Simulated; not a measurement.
Free-standing sheets of SnSe, square layer and WS2, 1H layer are relaxed with LDA in a plane-wave PAW code. Aligned at the vacuum level, what band offsets and what type of junction result?

SnSe: VBM -4.26, CBM -3.69 eV; WS2: VBM -5.95, CBM -3.96 eV. Valence offset 1.68 eV (SnSe higher), conduction offset 0.27 eV (WS2 lower): type II (staggered).

Natural alignment of Kohn–Sham levels: no interface dipole, strain or quasiparticle shift.

All cells were relaxed under the symmetry of their starts (and spin orders); stability against distortions was not tested throughout. Rows with no word on spin ran without spin polarisation. Scalar-relativistic: spin–orbit coupling is off unless named, which matters more the heavier the elements.

Potentials: the later of the program's two PAW sets.

Edges and masses are those of Kohn–Sham bands, whose gap is no quasiparticle gap.
